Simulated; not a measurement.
Task: Each is relaxed and computed with an electronic-structure code at the LDA level (PAW). Which is the only metal?
(A) TiO2, Pbca (Ti on 8c, O on 8c, O on 8c)
(B) TiSi, Cmmm (Ti on 2b, Si on 2d)
(C) Si3N4, P6_3/m (Si on 6h, N on 2c, N on 6h)
(D) Ta2O5, Cmmm (Ta on 4i, O on 4j, O on 4i, O on 2a)

Result: B, TiSi, Cmmm (Ti on 2b, Si on 2d). TiSi: metal; Si3N4: gap 4.22 eV (indirect); Ta2O5: gap 2.14 eV (indirect); TiO2: gap 2.32 eV (direct). Standing as an ambient phase not checked: TiSi, Cmmm (Ti on 2b, Si on 2d); Ta2O5, Cmmm (Ta on 4i, O on 4j, O on 4i, O on 2a). All cells were relaxed under the symmetry of their starts (and spin orders); stability against distortions was not tested throughout. Rows with no word on spin ran without spin polarisation. Spin–orbit coupling is left out wherever it is not named.

Potentials: the later of the program's two PAW sets.
